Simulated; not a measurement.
Task: Monolayer Zr$_{2}$CO$_{2}$ (M2XT2 MXene (fcc sites)-type, P-3m1 in the vacuum cell, 5 atoms) is relaxed with the unnamed program at the PBE level (PAW). What in-plane lattice and thickness result?

Result: a = 3.307 Å; 4.63 Å between the outermost nuclei.

Band gap: 0.97 eV (indirect). Valence-band maximum: at Γ. Conduction-band minimum: at M. Ionisation potential (Kohn–Sham): 5.34 eV. Electron affinity (Kohn–Sham): 4.37 eV. Electron effective mass, in the valley at M: 0.31 along x, 2.7 along y (mₑ). Electron effective mass with spin–orbit coupling, in the valley at M: 0.31 along x, 2.7 along y (mₑ). Hole effective mass with spin–orbit coupling, in the valley at Γ: 0.26 mₑ. Gap with spin–orbit coupling: 0.95 eV.

The layer was typed in or built on a layer type; whether it exists free-standing was not checked. The PBE relaxation kept the symmetry of its start; its stability against distortions is not shown here. No spin polarisation was allowed. Scalar-relativistic: spin–orbit coupling is off unless named, which matters more the heavier the elements.

Potentials: the later of the program's two PAW sets.
